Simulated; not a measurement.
hypothetical WSi₂ (space group Fddd)

```yaml
crystal:
  lattice:
    - [0.00000, 3.93679, 4.45742]
    - [2.27841, 0.00000, 4.45742]
    - [2.27841, 3.93679, 0.00000]
  atoms:
    - { symbol: Si, position: [0.66397, 0.33603, 0.66397] }
    - { symbol: Si, position: [0.33603, 0.66397, 0.33603] }
    - { symbol: Si, position: [0.58603, 0.91397, 0.58603] }
    - { symbol: Si, position: [0.91397, 0.58603, 0.91397] }
    - { symbol: W, position: [0.00000, 0.00000, 0.00000] }
    - { symbol: W, position: [0.25000, 0.25000, 0.25000] }
```

The slice is a (110) plane (indices of the conventional cell) through the point (0.914, 0.586, 0.914) (fractional), spanned by u = [1 -1 0] and v = [1 1 -1] in vectors of this cell: u (4.55 Å) and v (8.91 Å, at 90° to u). It covers one period; positions are fractions (u, v).

These are PBEsol (plane waves to 420 eV, PAW, scalar-relativistic) values and carry that method's errors. k mesh 13×13×13. Inside the PAW spheres the values are not all-electron values, and peaks at nuclei hang on which shells count as valence. Spin-orbit coupling is left out, though W is heavy. WSi2 is run without spin polarisation. WSi2 was placed on the given prototype; in this space group it isn't among the measured cells at hand, so it is a hypothetical phase, unless it forms under other conditions; the measured ambient cells at hand have space group No. 139. WSi2 was relaxed with its symmetry unable to fall.

Three fields on this plane, each scaled to ten steps between its own extremes (0 low, 9 high; the total valence density on a logarithmic scale, the potential cut 8 eV below its top; x marks points blanked near nuclei; v = 0 in the bottom row):

Map A
```
|xxxx434455445xxx|
|xxx54333332235xx|
|xx6532222111235x|
|5655432211112345|
|5568874322223344|
|569xxx95444xxx55|
|68xxxxx855xxxxx6|
|68xxxxx966xxxxx6|
|57xxxxx855xxxxx5|
|359xxx95445xxx54|
|2358985323456643|
|1245664212456642|
|2345664323589853|
|445xxx54359xxx95|
|55xxxxx557xxxxx8|
|66xxxxx668xxxxx9|
|55xxxxx668xxxxx8|
|444xxx55569xxx95|
|2222334455688743|
|1111234556554322|
|2111235xxx653222|
|332235xxxxx54333|
|55445xxxxxxx4344|
|66545xxxxxxx4445|
|66444xxxxxxx3345|
|553224xxxxx42234|
|5421024xxx420024|
|5531003555310035|
|xx4200245421024x|
|xxx42234553224xx|
|xxxx334566444xxx|
|xxxx444566545xxx|
```

Map B
```
|xxxx587545775xxx|
|xxx07887678971xx|
|xx0578888999850x|
|3344457899987654|
|7520002688742357|
|630xxx02662xxx15|
|40xxxxx044xxxxx3|
|30xxxxx032xxxxx1|
|40xxxxx044xxxxx2|
|630xxx02662xxx15|
|8620002688631258|
|9864236898642368|
|8863125886200026|
|662xxx15630xxx02|
|44xxxxx240xxxxx0|
|32xxxxx130xxxxx0|
|44xxxxx340xxxxx0|
|662xxx15630xxx02|
|8874235775200026|
|9998765433444578|
|8999850xxx057888|
|678970xxxxx07887|
|45775xxxxxxx5875|
|34674xxxxxxx4764|
|45775xxxxxxx5775|
|678971xxxxx07987|
|7799960xxx069997|
|3479997434799974|
|xx0699977799960x|
|xxx07987678970xx|
|xxxx577545775xxx|
|xxxx476434674xxx|
```

Map C
```
|xxxx754444468xxx|
|xxx96433333468xx|
|xx9743333223467x|
|9863112333333578|
|7521000135554678|
|621xxx00377xxx99|
|61xxxxx148xxxxx9|
|51xxxxx248xxxxx9|
|40xxxxx148xxxxx8|
|300xxx00379xxx87|
|3101110135788875|
|3334443333344433|
|3578887531011101|
|379xxx87300xxx00|
|48xxxxx840xxxxx1|
|48xxxxx951xxxxx2|
|48xxxxx961xxxxx1|
|377xxx99621xxx00|
|3555467875210001|
|3333357898631123|
|3223467xxx975333|
|333468xxxxx96433|
|44468xxxxxxx7544|
|55569xxxxxxx7544|
|66557xxxxxxx6445|
|664346xxxxx64346|
|7642246xxx742247|
|9852125898521258|
|xx7422477642246x|
|xxx64346664346xx|
|xxxx644566557xxx|
|xxxx754455569xxx|
```

Problem. Assign the maps to these fields: electron localisation function (ELF); valence electron density; electrostatic potential energy of an electron, from the cell's mean.

Solution. A is the valence electron density; B is the electrostatic potential energy of an electron, from the cell's mean; C is the electron localisation function (ELF).
